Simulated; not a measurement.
Zr$_{2}$H$_{2}$NO$_{2}$:
```yaml
crystal:
  lattice:
    - [3.27988, 0.00000, 0.00000]
    - [-1.63994, 2.84046, 0.00000]
    - [0.00000, 0.00000, 40.00000]
  atoms:
    - { symbol: H, position: [0.33333, 0.66667, 0.41307] }
    - { symbol: O, position: [0.33333, 0.66667, 0.43721] }
    - { symbol: Zr, position: [0.66667, 0.33333, 0.47041] }
    - { symbol: N, position: [0.00000, 0.00000, 0.50000] }
    - { symbol: Zr, position: [0.33333, 0.66667, 0.52959] }
    - { symbol: O, position: [0.66667, 0.33333, 0.56279] }
    - { symbol: H, position: [0.66667, 0.33333, 0.58693] }
```
The layer is periodic in x and y and isolated along z.

Relaxed with r²SCAN+D4. Special points in fractions of this cell's reciprocal vectors: Γ (0.000, 0.000, 0.000); M (0.500, 0.000, 0.000); K (0.333, 0.333, 0.000).

**Question.** List the band energies nearest the Fermi level at these points for the unnamed program at the r²SCAN+D4 level (PAW).

**Answer.** In eV from the Fermi level; about four levels below and three above (degenerate sets whole), none deeper than 8.9 eV; … stands for higher levels left out; points with the same levels are listed once.

```
k                          below           above
-  -----------------------------  --------------
Γ        -0.41 -0.41 -0.34 -0.17  0.06 1.13 2.03
M        -5.94 -5.62 -5.23 -2.94     1.63 2.20 …
K  -7.15 -7.15 -5.92 -5.92 -5.70  0.02 0.02 0.31
```

Space group P-3m1 (M2XT2 MXene (fcc sites)-type). The layer was typed in or built on a layer type; whether it exists free-standing was not checked. Symmetry was held in the r²SCAN+D4 relaxation; whether a distortion lowers the energy is not shown. The workflow began spin-polarised and lost its moments. Spin–orbit coupling is left out wherever it is not named.

Potentials: the later of the program's two PAW sets.
